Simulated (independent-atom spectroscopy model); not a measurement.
Simulated: angle-resolved photoelectron peak ratio of a uniform film on a substrate, with effective attenuation lengths from TPP-2M inelastic mean free paths (nominal band gaps) corrected for elastic scattering by the single-scattering albedo, Dirac-Hartree-Slater cross sections, magic-angle geometry in the dipole approximation. Angles are from the surface normal. Film Be (1.8 g/cm³) on Si (2.33 g/cm³), photon energy 1253.6 eV, peaks Be 1s (film) and Si 2s (substrate).

Attenuation lengths: 2.64 nm for the film peak in the film, 2.57 nm for the substrate peak in the film and 2.33 nm in the substrate.

**Question.** The model is R = R∞·[1 − exp(−d/(L_f cos θ))]/exp(−d/(L_s cos θ)), with L_f and L_s the lengths of the film and substrate peaks in the film, and R∞ = 0.6314 the ratio of the two bulk signals. How thick is the film?

```csv
emission angle (°),film/substrate ratio
0,0.731
10,0.748
20,0.801
30,0.905
40,1.10
45,1.25
50,1.47
55,1.80
```

**Answer.** d = 2.0 nm. At normal emission 1 − exp(−d/L_f) = 0.531 and exp(−d/L_s) = 0.459, which gives R ≈ 0.731.
